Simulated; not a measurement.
Mn₃SiN:
```
Mn3SiN
1.0
    3.71835     0.00000     0.00000
    0.00000     3.71835     0.00000
    0.00000     0.00000     3.71835
Si N Mn
1 1 3
Direct
  0.00000   0.00000   0.00000
  0.50000   0.50000   0.50000
  0.50000   0.50000   0.00000
  0.50000   0.00000   0.50000
  0.00000   0.50000   0.50000
```
The run is spin-polarised; directions of the spins, atom by atom: 0 0 ↑ ↑ ↑.

Relaxed with PBE. Special points in fractions of this cell's reciprocal vectors: Γ (0.000, 0.000, 0.000); X (0.000, 0.500, 0.000); M (0.500, 0.500, 0.000); R (0.500, 0.500, 0.500).

Question: List the band energies nearest the Fermi level at these points for plane-wave PAW PBE.

Answer: In eV from the Fermi level; about four levels below and three above (degenerate sets whole), none deeper than 8.9 eV; points with the same levels are listed once.

```json
[
 {"k": "Γ ↑", "below": "-1.19 -1.19 -1.19 -0.63 -0.63", "above": "0.33 0.33 0.33"},
 {"k": "X ↑", "below": "-1.05 -1.05 -0.73 -0.15", "above": "0.39 0.39 0.70"},
 {"k": "M ↑", "below": "-0.79 -0.63 -0.59 -0.58", "above": "1.03 1.03 1.11"},
 {"k": "R ↑", "below": "-1.81 -1.81 -1.81 -0.76 -0.76", "above": "0.59 0.59 0.59"},
 {"k": "Γ ↓", "below": "-0.09 -0.09 -0.09 -0.08 -0.08", "above": "0.24 0.24 0.24"},
 {"k": "X ↓", "below": "-0.65 -0.30 -0.30 -0.19", "above": "0.33 0.84 0.84"},
 {"k": "M ↓", "below": "-1.37 -1.37 -0.85 -0.34 -0.01", "above": "0.44 0.71 1.49"},
 {"k": "R ↓", "below": "-1.98 -1.98 -1.98 -1.34 -1.34 -1.34", "above": "0.51 0.51 1.15 1.15 1.15"}
]
```

Space group Pm-3m (anti-perovskite). The start of the workflow was typed in or built on a structure type; neither database checked (COD, Materials Project) lists it. Whether it is the stable phase at ambient conditions was not checked. Symmetry was held in the PBE relaxation; its stability against distortions is not shown here. Magnetic state: ferromagnetic, chosen from 4 collinear starts compared on coarse meshes (ties went to the first, and starts can fall back to one state), not a proven ground state. The volume moved by -16 % from the start of the relaxation. No Hubbard U is applied.

Potentials: the later of the program's two PAW sets.
